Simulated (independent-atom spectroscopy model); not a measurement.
Calculated thin-foil intensities (RBEB ionisation, xraylib yields and rates) for an ideal detector. Only a fixed set of main lines is modelled (Kα, Kβ; from Sc Lℓ, Lη, Lα, Lβ1-4,6,15, Lγ1-3; from Gd Mα and Mβ, which are rough), and Siegbahn partners within 80 eV are merged at their weighted mean. Lines under 0.5 % are left out. Conditions: 200 keV beam, spectrum up to 40 keV.

**Question.** Every element of the compound shows at least one peak. Which elements are present, and in what ratio?

```
energy (keV)  relative intensity
       0.525               100.0
       1.239                47.5
       1.272                18.4
       2.503                 1.5
       2.838                40.8
       2.990                15.1
       3.062                 3.5
       3.172                 3.3
       3.329                 1.3
       3.553                0.61
       3.954                 1.4
       4.465                36.0
       4.827                16.0
       4.897                 6.3
       5.157                 5.7
       5.531                 2.6
       5.546                 3.1
       5.804                 1.4
       6.269                74.6
       6.284                0.89
       6.940                 6.4
       6.977                33.0
       7.097                 9.1
       7.116                0.73
       7.367                12.6
       8.105                 5.8
       8.413                 3.8
      21.020                 5.0
      21.177                 9.5
      23.809                 2.6
      31.817                 2.6
      32.194                 4.8
      36.353                 1.4
```

In this model the signal per atom, relative to the largest, is 0.491 for the peak at 0.525, 0.915 for the peak at 6.269, 1.00 for the peak at 2.838, 0.883 for the peak at 4.465.

**Answer.** BaTb₂PdO₅. Assignments: 0.525 O Kα1,2, 1.239 Tb Mα1,2, 1.272 Tb Mβ, 2.503 Pd Lℓ, 2.838 Pd Lα1,2, 2.990 Pd Lβ1, 3.062 Pd Lβ3,4, 3.172 Pd Lβ2,15, 3.329 Pd Lγ1, 3.553 Pd Lγ2,3, 3.954 Ba Lℓ, 4.465 Ba Lα1,2, 4.827 Ba Lβ1, 4.897 Ba Lβ3,4, 5.157 Ba Lβ2,15, 5.531 Ba Lγ1, 5.546 Tb Lℓ, 5.804 Ba Lγ2,3, 6.269 Tb Lα1,2, 6.284 Tb Lη, 6.940 Tb Lβ4, 6.977 Tb Lβ1, 7.097 Tb Lβ3, 7.116 Tb Lβ6, 7.367 Tb Lβ2,15, 8.105 Tb Lγ1, 8.413 Tb Lγ2,3, 21.020 Pd Kα2, 21.177 Pd Kα1, 23.809 Pd Kβ1,3, 31.817 Ba Kα2, 32.194 Ba Kα1, 36.353 Ba Kβ1,3. Intensity over signal per atom gives O 100.0/0.491 ≈ 200, Tb 74.6/0.915 ≈ 82, Pd 40.8/1.00 ≈ 41, Ba 36.0/0.883 ≈ 41, in the ratio 5 : 2 : 1 : 1.
